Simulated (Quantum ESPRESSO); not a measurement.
```cif
data_N2Na2O6
_chemical_formula_sum 'N2 O6 Na2'
_space_group_name_H-M_alt 'P 1'
_space_group_IT_number 1
_cell_length_a 6.16863
_cell_length_b 6.16863
_cell_length_c 6.16863
_cell_angle_alpha 48.312
_cell_angle_beta 48.312
_cell_angle_gamma 48.312
loop_
_space_group_symop_operation_xyz
  'x, y, z'
loop_
_atom_site_label
_atom_site_type_symbol
_atom_site_fract_x
_atom_site_fract_y
_atom_site_fract_z
_atom_site_occupancy
N1 N 0.25000 0.25000 0.25000 1
N2 N 0.75000 0.75000 0.75000 1
O1 O 0.25000 0.00070 0.49930 1
O2 O 0.75000 0.99930 0.50070 1
O3 O 0.49930 0.25000 0.00070 1
O4 O 0.50070 0.75000 0.99930 1
O5 O 0.00070 0.49930 0.25000 1
O6 O 0.99930 0.50070 0.75000 1
Na1 Na 0.00000 0.00000 0.00000 1
Na2 Na 0.50000 0.50000 0.50000 1
```

The geometry is that of Materials Project entry mp-4531, symmetrised and not relaxed again.

Task: What does LDA (Quantum ESPRESSO, PseudoDojo norm-conserving, 88 Ry, no spin-orbit coupling) give for the electronic structure near the Fermi level?

Result: The LDA gap is indirect, 2.91 eV, from X to Γ; the smallest direct gap is 3.23 eV. Another valence extremum on the path lies within 0.02 eV, too close to call.
